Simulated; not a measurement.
ZrSe3 and its competing phases

Theory: DFT PBE, scalar-relativistic, plane waves, PAW. Settings: cutoff 420 eV, Γ-centred meshes spaced at most about 0.3 Å⁻¹, and about 0.25 Å⁻¹ or finer for metals (2π included), Gaussian smearing. No spin polarisation.

Energies over the elements count from the elements' standard structures at the same level, with no fitted energy shifts.

Temperature and zero-point effects are left out. No dispersion correction is applied, so the spacing and binding between layers, chains or molecules are poorly described (P2_1/m), and this can change margins and order among such cells. The reference form of Se is held partly by dispersion forces, which this level lacks.

The competitors are the elements and 5 reference phases of this chemical system (from databases or known types: Zr2Se, Zr2Se3, ZrSe, ZrSe2, ZrSe3), relaxed at the same level; other known phases may be missing.

The candidate was reached from: random cell.

```
Zr Se
1.0
     6.35900    0.00000    0.00000
    -3.17950    5.50706    0.00000
     0.00000    0.00000    3.69424
Zr Se
1 3
Direct
  0.66667 0.33333 0.00000
  0.49051 0.50949 0.50000
  0.49051 0.98101 0.50000
  0.01899 0.50949 0.50000
```

Question: Where does it stand against these competitors?

Answer: Not the lowest form: another structure of the same formula lies lower. Its formation energy is -0.671 eV/atom. The lowest competing phase at this composition is this:

```tsv
phase	space group	source	share of atoms	ΔE_f (eV/atom)
ZrSe3	P2_1/m (No. 11)	Materials Project	1.0000	-1.071
```

The candidate lies 0.40 eV/atom above this phase. The candidate matches no cell in the subsets of the Crystallography Open Database and the Materials Project at hand. The margin is far too high for a likely synthesis.
